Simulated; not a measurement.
According to DFT-PBE with PAW potentials, ScTi3N in the anti-perovskite structure (Pm-3m) relaxes to a = 4.247 Å. Sc has 12 nearest neighbours from 3.00 Å (cuboctahedral); N has 6 nearest neighbours from 2.12 Å (octahedral). Against the elements it lies at -0.65 eV/atom, with no fitted shifts.

Electronic character: metallic (no gap). The magnetic state found is non-magnetic (starting moments vanished).

An equation-of-state fit gives a bulk modulus of 135 GPa.

The start of the workflow was typed in or built on a structure type; neither database checked (COD, Materials Project) lists it. Its standing as an ambient phase is unchecked. The PBE relaxation kept the symmetry of its start; whether a distortion lowers the energy is not shown. The workflow began spin-polarised and lost its moments. The references are the lowest solids computed at this level, not always the standard phases (solids in place of the gases).

Potentials: the earlier of the program's two PAW sets.
